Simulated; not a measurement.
Cr$_{2}$O$_{3}$ (corundum, R-3c) at seven volumes, the unnamed program at the r²SCAN level (PAW), shape and atoms relaxed at each. One row is withheld.

```
V (Å³/atom)  P (GPa)  gap on the k-mesh (eV)
-----------  -------  ----------------------
8.760          26.86                    2.65
9.048              ?                       ?
9.337           7.61                    2.64
9.626           0.00                    2.61
9.915          -6.48                    2.57
10.203        -11.99                    2.53
10.492        -16.64                    2.49
```

Fit the shown pressures and predict the withheld one.

P = (3/2)B₀(x^(7/2) − x^(5/2))[1 + (3/4)(B′ − 4)(x − 1)] with x = (V₀/V)^(2/3). Least squares on the six rows gives V₀ = 9.626 Å³/atom, B₀ = 233 GPa, B′ = 4.29. At V = 9.048, x = 1.0421 and P = 16.48 GPa. The run itself gave 16.50 GPa.

Do the same for the gap.

A parabola in y = ln(V/V₀) gives E_g = 2.61 + (-1.0)y + (-5)y² eV; at y = -0.0619 that is 2.65 eV. The run gave 2.66 eV.

The cell was relaxed with r²SCAN under the symmetry of its start, as lowered by the spin order. Spin order of the final state: antiferromagnetic, chosen from 5 collinear starts compared on coarse meshes (ties went to the first, and starts can fall back to one state), not a proven ground state. Textbook magnetic order: antiferromagnetic. Other orbital occupations within this spin state were not tried. No Hubbard U is applied.

Potentials: the later of the program's two PAW sets.
